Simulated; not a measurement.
Values for one crystal, relaxed and computed with PBEsol in a plane-wave PAW code; other levels are named.

- Volume per atom = 13.34 Å³
- Band gap = 0.49 eV (indirect)
- Smallest direct gap on the standard path = 0.56 eV
- HSE06 gap on the PBEsol cell = 1.14 eV
- Valence-band maximum = on the Γ–X line, 54 % of the way from Γ
- Pressure derivative B′ = 5.2
- Conduction-band minimum = off the standard path, at k = (0.000, -0.094, 0.391) in fractions of the reciprocal vectors

Question: Which compound is it?
A) SiGe, Pmma (Si on 2e, Ge on 2f)
B) Mg2H6Os, Fm-3m (Mg on 8c, H on 24e, Os on 4a)
C) SiOs, P2_13 (Si on 4a, Os on 4a)
D) CdSiP2, chalcopyrite

Answer: C, SiOs, P2_13 (Si on 4a, Os on 4a)

The first step of the workflow began from a Materials Project structure, measured or hypothetical; the Crystallography Open Database files this formula in space group No. 198, but the cells were not matched. Whether it is the stable phase at ambient conditions was not checked. The PBEsol relaxation kept the symmetry of its start; its stability against distortions is not shown here. No spin polarisation was allowed. Spin–orbit coupling is left out wherever it is not named.

Potentials: the later of the program's two PAW sets.
